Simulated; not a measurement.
The calculation used DFT PBE, scalar-relativistic, plane waves, PAW. Cutoff 420 eV, Γ-centred meshes of about 0.25 Å⁻¹ or finer for metals and 0.3 Å⁻¹ for insulators (2π included), Gaussian smearing. No spin polarisation.

A search for Zn3S4 relaxed 24 candidates briefly (structure types from databases with the species swapped, cells proposed by chemical analogy and random cells on Wyckoff sites, of up to 14 atoms) and refined the best few, then tested the leader with random kicks and phonons.

Energies over the elements count from the elements' standard structures at the same level, with no fitted energy shifts.

Problem. What did the search find?

Solution. Space group C2 (No. 5), monoclinic, a = 5.283 Å, b = 5.658 Å, c = 10.126 Å, β = 104.8°. Around Zn on a site of symmetry 1 lie 4 S at 2.33–2.42 Å; Zn on a site of symmetry 2 is surrounded by 4 S at 2.36–2.37 Å; around S on its first site lie 1 S at 2.11 Å and 2 Zn at 2.33–2.38 Å; S on its second site has 4 Zn at 2.34–2.42 Å. It came from a cell proposed by chemical analogy (I-4m2), after a further fall when its atoms were moved at random. Its energy over the elements is −0.583 eV/atom, and it has a gap of 1.61 eV on the mesh. Its phonons show no imaginary mode at Γ, the only point computed. With its atoms moved at random it came back.

```cif
data_structure
_symmetry_space_group_name_H-M 'P 1'
_symmetry_Int_Tables_number 1
_cell_length_a 3.8703
_cell_length_b 3.8703
_cell_length_c 10.1256
_cell_angle_alpha 100.009
_cell_angle_beta 100.009
_cell_angle_gamma 93.924
_cell_volume 146.33
loop_
_atom_site_label
_atom_site_type_symbol
_atom_site_fract_x
_atom_site_fract_y
_atom_site_fract_z
_atom_site_occupancy
Zn1 Zn 0.34388 0.40610 0.72122 1
Zn2 Zn 0.59390 0.65612 0.27878 1
Zn3 Zn 0.99865 0.00135 0.00000 1
S1 S 0.15255 0.57522 0.40354 1
S2 S 0.42478 0.84745 0.59646 1
S3 S 0.56629 0.07778 0.13866 1
S4 S 0.92222 0.43371 0.86135 1
```

It is the lowest that this search found, not a proven ground state; larger cells weren't tried, and a mixture of other phases may lie lower. Kohn–Sham gaps at this level usually fall short of measured ones. The reference form of S is held partly by dispersion forces, which this level lacks. The runs of the search kept here took about 300 CPU minutes on Arm Neoverse V1, a shared host. Some structure types and database cells were kept out of the candidates from the start, so a known form may be missing.
